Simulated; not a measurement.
NbO:
```
CELL_PARAMETERS angstrom
      4.19103     0.00000     0.00000
      0.00000     4.19103     0.00000
      0.00000     0.00000     4.19103
ATOMIC_POSITIONS crystal
  Nb 0.00000 0.50000 0.50000
  Nb 0.50000 0.00000 0.50000
  Nb 0.50000 0.50000 0.00000
  O  0.50000 0.00000 0.00000
  O  0.00000 0.50000 0.00000
  O  0.00000 0.00000 0.50000
```

Relaxed with PBEsol.

Decompose the optical modes at the zone centre into irreducible representations, and say which are infrared and Raman allowed.

Point group m-3m: Γ_opt = 3T1u + 2T2u. Infrared: T1u. Raman: none.

Assign frequencies (DFPT, PBEsol (plane waves, PAW)).

T1u 161, T2u 182, T1u 310, T1u 500, T2u 507 cm⁻¹.

Space group Pm-3m. The workflow started from an entry of the Crystallography Open Database (COD), which files this formula under 3 space groups. Whether it is the stable phase at ambient conditions was not checked. The cell was relaxed with PBEsol under the symmetry of its start; of distortions, only those at the zone centre were tested. No spin polarisation was allowed. With an odd number of electrons in the cell and no spin polarisation, the count alone makes it a metal. As this level gives no gap, phonon frequencies hold no LO–TO term and depend on the k-mesh and smearing (Fermi–Dirac, 0.1 eV here).

Potentials: the later of the program's two PAW sets.
